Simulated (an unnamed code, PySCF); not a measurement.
A molecule has these computed properties:

```
Property                                                                                                                                                                               Value
----------------------------------------------------------------------------------------------------------------------------------------------------------------------------  --------------
dipole moment (r2SCAN/def2-TZVPD, PySCF; gas phase, geometry B3LYP-D3(BJ)/def2-SVP)                                                                                                   0.00 D
orbital gap (M06-2X/def2-TZVPD, PySCF; gas phase, geometry PBE-D3(BJ)/def2-SVP)                                                                                                      7.69 eV
mean static polarisability (PBE/def2-TZVPD, PySCF; gas phase, geometry PBE-D3(BJ)/def2-SVP)                                                                                        105 bohr³
highest occupied level (M06-2X/def2-TZVPD, PySCF; gas phase, geometry PBE-D3(BJ)/def2-SVP)                                                                                          -8.98 eV
highest occupied level (PBE/def2-TZVPD, PySCF; gas phase, geometry PBE-D3(BJ)/def2-SVP)                                                                                             -6.73 eV
dipole moment (PBE/def2-TZVPD, PySCF; gas phase, geometry PBE-D3(BJ)/def2-SVP)                                                                                                        0.00 D
atomisation energy De (RI-MP2/CBS(def2-TZVPPD,def2-QZVPPD)+[CCSD(T)-MP2]/def2-TZVPPD, the unnamed code; geometry B3LYP-D3(BJ)/def2-TZVP (unnamed code). Frozen core, no spin-orbit coupling)  114.2 kcal/mol
mean static polarisability (r2SCAN/def2-TZVPD, PySCF; gas phase, geometry B3LYP-D3(BJ)/def2-SVP)                                                                                   101 bohr³
dipole moment (M06-2X/def2-TZVPD, PySCF; gas phase, geometry PBE-D3(BJ)/def2-SVP)                                                                                                     0.00 D
```

**Question.** Which substance is it?
A. BeClI (SMILES [Cl][Be][I])
B. I2Sn (SMILES [I][Sn][I])
C. I2Zn (SMILES [I][Zn][I])
D. HI2Si⁺, the cation of charge +1 (SMILES I[SiH+]I)

**Answer.** C, I2Zn (SMILES [I][Zn][I]). The others differ: HI2Si⁺, the cation of charge +1 (SMILES I[SiH+]I), has highest occupied level -12.04 eV (PBE/def2-TZVPD, PySCF; gas phase, geometry B3LYP-D3(BJ)/def2-SVP) and mean static polarisability 91.6 bohr³ (PBE/def2-TZVPD, PySCF; gas phase, geometry B3LYP-D3(BJ)/def2-SVP); BeClI (SMILES [Cl][Be][I]) has dipole moment 0.40 D (r2SCAN/def2-TZVPD, PySCF; gas phase, geometry B3LYP-D3(BJ)/def2-TZVP) and mean static polarisability 63.7 bohr³ (r2SCAN/def2-TZVPD, PySCF; gas phase, geometry B3LYP-D3(BJ)/def2-TZVP); I2Sn (SMILES [I][Sn][I]) has dipole moment 3.06 D (M06-2X/def2-TZVPD, PySCF; gas phase, geometry B3LYP-D3(BJ)/def2-SVP) and dipole moment 2.52 D (PBE/def2-TZVPD, PySCF; gas phase, geometry B3LYP-D3(BJ)/def2-SVP).

The unnamed code is an electronic-structure program.
